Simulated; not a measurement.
Property card for Li3Bi

Li3Bi:
Space group Fm-3m (No. 225); a = 6.7009 Å, b = 6.7009 Å, c = 6.7009 Å, α = 90.00°, β = 90.00°, γ = 90.00°

```csv
atom,site,symmetry,x,y,z
Li,8c,-43m,0.2500,0.2500,0.2500
Li,4b,m-3m,0.5000,0.5000,0.5000
Bi,4a,m-3m,0.0000,0.0000,0.0000
```
(The calculation used a cell of 4 atoms; values per cell refer to that cell.)

Space group Fm-3m (No. 225); conventional cell a = b = c = 6.701 Å, α = β = γ = 90.00°.

Method: plane-wave PAW r²SCAN. Geometry: relaxed at this level of theory. Other levels are named where they apply.

**Cell and energy**

```yaml
volume_per_atom: 18.81 Å³
density: 5.07 g/cm³
Formation energy from the elements (no fitted shifts): -0.62 eV/atom
```

**Electronic structure**

```yaml
band_gap: 0.76 eV (indirect)
valence_band_maximum: on the K–Γ line, 81 % of the way from K
conduction_band_minimum: at X (3 equivalent valleys)
smallest_direct_gap_on_the_standard_path: 1.57 eV
electron_effective_mass: 0.26, 0.26, 0.68 mₑ (principal values)
Electron effective mass with spin–orbit coupling: 0.26, 0.26, 0.68 mₑ (principal values)
hole_effective_mass: 0.11, 0.34, 3.0 mₑ (principal values)
Hole effective mass with spin–orbit coupling, band 1 of 2 at the edge: 0.23 along [100], 0.53 along [110], 0.77 along [111] (mₑ)
Hole effective mass with spin–orbit coupling, band 2 of 2 at the edge: 0.10 along [100], 0.081 along [110], 0.077 along [111] (mₑ)
HSE06 gap on the r²SCAN cell: 0.80 eV
Gap with spin–orbit coupling: 0.20 eV
```

**Mechanics**

```yaml
Bulk modulus (Birch–Murnaghan fit): 297 kbar
Pressure derivative B′: 3.9
```

**Charges**

```yaml
bader_charges: Li +0.86 to +0.87, Bi -2.59 e
```

The first step of the workflow began from a Materials Project structure, measured or hypothetical; the Crystallography Open Database copy checked does not list it. With Li and Bi taken as one species the cell has the higher symmetry Im-3m, so it may be an ordered model of a mixed-site phase. Whether it is the stable phase at ambient conditions was not checked. The r²SCAN relaxation kept the symmetry of its start; its stability against distortions is not shown here. The references are the lowest solids computed at this level, not always the standard phases. Scalar-relativistic: spin–orbit coupling is off unless named, which matters more the heavier the elements.

Potentials: the later of the program's two PAW sets.
